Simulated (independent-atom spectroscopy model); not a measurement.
## Microprobe k-ratios of Nb₃Cl₈

Material: Nb₃Cl₈, density 3.652 g/cm³ (from a DFT-relaxed cell). k-ratios are calculated against notional pure-element standards by Monte Carlo with 8000 tracks; absorption is included, secondary fluorescence is not, and H to Be give no line.

Input settings:

```yaml
task: "epma"
elements: ["Nb", "Cl"]
counts: [3, 8]
density: 3.652   # g/cm^3
beam_energy: 25.0   # keV
take_off_angle: 40   # deg
```

Beam 25 keV at normal incidence, take-off angle 40°.

```
 line  mass share (%)  k-ratio  k / mass fraction  escaping fraction  mean depth (nm)
Nb Lα            49.6    0.508               1.03               0.72             1100
Cl Kα            50.4    0.309               0.61               0.50             1100
```

Run: 0.90 s of CPU time on 1 thread of Intel(R) Xeon(R) Processor @ 2.60GHz (shared host), peak memory 0.87 GiB. The time includes the standards where they had not yet been cached.
